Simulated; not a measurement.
### Question
Free-standing sheets of ZnSe, flat honeycomb layer and ZrO2, P-4m2 layer are relaxed with the unnamed program at the r²SCAN+D4 level (PAW), and their levels computed with HSE06. Aligned at the vacuum level, what band offsets and what type of junction result?

### Answer
ZnSe: VBM -6.53, CBM -3.43 eV; ZrO2: VBM -8.62, CBM -2.66 eV. Valence offset 2.08 eV (ZnSe higher), conduction offset 0.77 eV (ZnSe lower): type I (straddling).

Natural alignment of Kohn–Sham levels: no interface dipole, strain or quasiparticle shift.

All cells were relaxed under the symmetry of their starts (and spin orders); stability against distortions was not tested throughout. Rows with no word on spin ran without spin polarisation. Spin–orbit coupling is left out wherever it is not named. Constructed layers (a layer type filled with these elements): ZnSe, flat honeycomb layer; ZrO2, P-4m2 layer.

Potentials: the later of the program's two PAW sets.

Edges and masses are those of Kohn–Sham bands, whose gap is no quasiparticle gap.
